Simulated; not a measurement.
# RbBaSiHO4: a ladder of calculations

Cell of run 1: a computed structure from the Materials Project (it need not be an observed phase), atoms as given.

```yaml
crystal:
  lattice:
    - [5.98007, 0.00000, 0.00000]
    - [0.00000, 8.24782, 0.00000]
    - [-2.85042, 0.00000, 5.33956]
  atoms:
    - { symbol: Rb, position: [0.36479, 0.23059, 0.70997] }
    - { symbol: Rb, position: [0.63521, 0.73059, 0.29003] }
    - { symbol: Ba, position: [0.01573, 0.48226, 0.00965] }
    - { symbol: Ba, position: [0.98427, 0.98226, 0.99035] }
    - { symbol: Si, position: [0.69460, 0.24565, 0.37962] }
    - { symbol: Si, position: [0.30540, 0.74565, 0.62038] }
    - { symbol: H, position: [0.51443, 0.01162, 0.45913] }
    - { symbol: H, position: [0.48557, 0.51162, 0.54087] }
    - { symbol: O, position: [0.84250, 0.23842, 0.21130] }
    - { symbol: O, position: [0.15750, 0.73842, 0.78870] }
    - { symbol: O, position: [0.88515, 0.23815, 0.68266] }
    - { symbol: O, position: [0.11485, 0.73815, 0.31734] }
    - { symbol: O, position: [0.49324, 0.39789, 0.30794] }
    - { symbol: O, position: [0.50676, 0.89789, 0.69206] }
    - { symbol: O, position: [0.50780, 0.07242, 0.31049] }
    - { symbol: O, position: [0.49220, 0.57242, 0.68951] }
```

Atoms are numbered from 1 in the order listed; like atoms form one site, named after its first atom.

All runs are DFT with the program (plane waves and PAW, scalar-relativistic unless spin–orbit coupling is named, Γ-centred meshes, Fermi–Dirac smearing where given) in this cell.

Run 1: PBE, gradients read without the response of the cores, atoms as given; 420 eV, 4×3×4 k-points, smearing 0.02 eV.
Run 2: r2SCAN, gradients read without the response of the cores, atoms as given; 500 eV, 4×3×4 k-points, smearing 0.02 eV.
Run 3: PBE with spin–orbit coupling, gradients read without the response of the cores, atoms as given; 420 eV, 4×3×4 k-points, smearing 0.02 eV.

```
run   Rb V_zz (η)    Ba V_zz (η)  O15 V_zz (η)
  1  -3.73 (0.89)  -11.77 (0.57)  10.80 (0.65)
  2  -3.89 (0.92)  -12.22 (0.57)  11.14 (0.63)
  3             ?              ?             ?
```

V_zz in 10²¹ V/m²; 3 of the 8 sets of like atoms are followed.

Task: Estimate the row of run 3.

Result: Rb: -3.73 (0.89); Ba: -11.80 (0.57); O15: 10.80 (0.65). It lies nearest to run 1, from whose tensors on these sites it differs by 0.04 at most (largest principal value of the difference, on Ba). Taken one at a time, the functional (r2SCAN with its higher cutoff) moves the tensors on these sites by up to 0.47 (largest principal value of the change, on Ba), spin–orbit coupling by 0.04 (Ba).

In run 2 the atoms aren't at the calculated equilibrium (largest force 0.51 eV/Å).

Time and hardware: 3 timed runs behind this (inputs of 16 atoms) took 24 s to 4.6 min of wall time each, on one thread of Intel Xeon 6975P-C (Granite Rapids). Launch command: `dft run input.yaml --threads 1 --pin off --max-ram 3072MiB --backend cpu --events-out ev --progress --plain --runs-dir out`. The hosts were shared, and the program was a development build.
